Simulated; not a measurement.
# Trial inputs on TiOs

The reference input for the program (plane-wave DFT with PAW):

```yaml
crystal:
  lattice:
    - [3.08, 0.0, 0.0]
    - [0.0, 3.08, 0.0]
    - [0.0, 0.0, 3.08]
  atoms:
    - { symbol: Ti, position: [0.5, 0.5, 0.5] }
    - { symbol: Os, position: [0.0, 0.0, 0.0] }
basis:
  ecutwfc: 420
kpoints:
  mp_grid: { grid: [6, 6, 6] }
hamiltonian:
  xc: pbe
scf:
  occupations: { method: gaussian, width: 0.1 }
output:
  forces: true
  stress: true
  eigenvalues: true
```

Command:

```bash
dft run input.yaml --threads 1 --pin off --max-ram 1331MiB --backend cpu --events-out ev --progress --plain --runs-dir out
```

The run converges in 6 SCF iterations on 20 irreducible k-points: pressure 3.58 GPa, no gap.

The inputs are trials, many of them unsound on purpose. Their numbers show the effect of the settings and aren't properties of the material. Each trial's input is given as a difference from the reference's; energies are extrapolated to zero smearing where there is one, and pressure is positive in compression.

Trial 1:

```diff
 basis:
+  ecutrho_ratio: 5
 hamiltonian:
-  xc: pbe
+  xc: pbesol
 scf:
-  occupations: { method: gaussian, width: 0.1 }
+  occupations: { method: fermi_dirac, width: "300 K" }
+  n_extra_bands: 2
```

The run converges in 6 SCF iterations on 20 irreducible k-points: pressure -4.58 GPa, no gap.

Trial 2:

```diff
 kpoints:
+  band_path: { path: [[0, 0, 0], [0.5, 0, 0], [0.5, 0.5, 0.5]], npoints: 8 }
 scf:
-  occupations: { method: gaussian, width: 0.1 }
+  occupations: { method: fixed }
+  max_iter: 92
```

The run converges in 7 SCF iterations on 20 irreducible k-points: energy 28.4 meV per atom above the reference, pressure 4.79 GPa, no gap. It warns that bands overlap at the filling; that the bands looked metallic on the way.

Trial 3:

```diff
 crystal:
+  symmetry: { time_reversal: false }
 kpoints:
-  mp_grid: { grid: [6, 6, 6] }
+  mp_grid: { grid: [2, 2, 2] }
 hamiltonian:
-  xc: pbe
+  xc: rpbe
+  hubbard: { sites: [{ species: Os, l: d, u_eff: 0.82 }] }
```

The program refuses the input:

```text
Error: inconsistent input (crystal.symmetry.time_reversal, crystal.symmetry.detect): time_reversal: false is refused where crystal.symmetry.detect is not typed false — with detection left on, false cannot take time reversal from the run: detection, or the section that takes its place, decides whether it is kept …
```

Next try, with these keys changed back:

```diff
 crystal:
-  symmetry: { time_reversal: false }
```

The run converges in 18 SCF iterations on 4 irreducible k-points: pressure 20.32 GPa, no gap. It warns that the count of filled bands differs between k-points. Under a U the state reached may not be the lowest.

Trial 4 (volume scaled):

```diff
 crystal:
   lattice:
-    - [3.08, 0.0, 0.0]
-    - [0.0, 3.08, 0.0]
-    - [0.0, 0.0, 3.08]
+    - [3.2547031602, 0.0, 0.0]
+    - [0.0, 3.2547031602, 0.0]
+    - [0.0, 0.0, 3.2547031602]
 basis:
-  ecutwfc: 420
+  ecutwfc: 400
 hamiltonian:
+  hubbard: { sites: [{ species: Ti, l: d, u_eff: 4.1 }] }
+  dispersion: d3bjatm
```

The run converges in 10 SCF iterations on 20 irreducible k-points: pressure -27.50 GPa, no gap. It warns that the cutoff lies under the recommended one, 420 eV for these potentials; that the count of filled bands differs between k-points.

Trial 5:

```diff
 basis:
-  ecutwfc: 420
+  ecutwfc: "8 Ha"
 hamiltonian:
-  xc: pbe
+  xc: r2scan
+  dispersion: d3bj
 scf:
-  occupations: { method: gaussian, width: 0.1 }
+  occupations: { method: explicit }
+  max_iter: 94
```

The program refuses the input:

```text
Error: invalid value for `scf.occupations.values`: required for method: explicit
```

Next try, with these keys changed back:

```diff
 scf:
-  occupations: { method: explicit }
+  occupations: { method: gaussian, width: 0.1 }
```

The run converges in 9 SCF iterations on 20 irreducible k-points: pressure -1.74 GPa (unreliable at so low a cutoff), no gap. 

Trial 6:

```diff
 hamiltonian:
-  xc: pbe
+  xc: rpbe
```

The run converges in 6 SCF iterations on 20 irreducible k-points: pressure 7.70 GPa, no gap.

Wall time of the runs with 2 atoms in the input, where recorded: PBE single point (2 runs), 0.96 to 4.8 s each; RPBE single point, 4.3 s; PBEsol single point, 5.1 s; r2SCAN+D3(BJ) single point, 5.6 s; RPBE+U single point, 5.7 s; PBE+D3(BJ)+ATM+U single point, 11 s. They ran on one thread (processor not recorded). The times give a sense of scale, and aren't a controlled comparison. The program was a development build.
